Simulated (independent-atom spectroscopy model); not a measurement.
Calculated for a thin film: kinematic factor at the mean atomic weight, Rutherford cross section in the laboratory frame with L'Ecuyer screening, area = atoms × cross section. Energy loss, isotope splitting and nuclear resonances are left out, resolution is ideal, and atoms about as light as the ion give no peak. Conditions: 0.2 MeV ¹H ions, scattering angle 120°.

Q: Which composition gives this spectrum?

```csv
energy (keV),relative intensity
178.8,32.0
188.7,54.0
196.4,100.0
```

In this model the signal per atom, relative to the largest, is 0.0400 for the peak at 178.8, 0.135 for the peak at 188.7, 1.00 for the peak at 196.4.

A. Ho₂Al₆Cr₅
B. Ho₂Al₉Cr₅
C. HoAl₈Cr₄
D. Ho₃Al₁₆Cr₈

A: C. Assignments: 178.8 Al, 188.7 Cr, 196.4 Ho. Intensity over signal per atom gives Al 32.0/0.0400 ≈ 800, Cr 54.0/0.135 ≈ 400, Ho 100.0/1.00 ≈ 100, in the ratio 8 : 4 : 1.
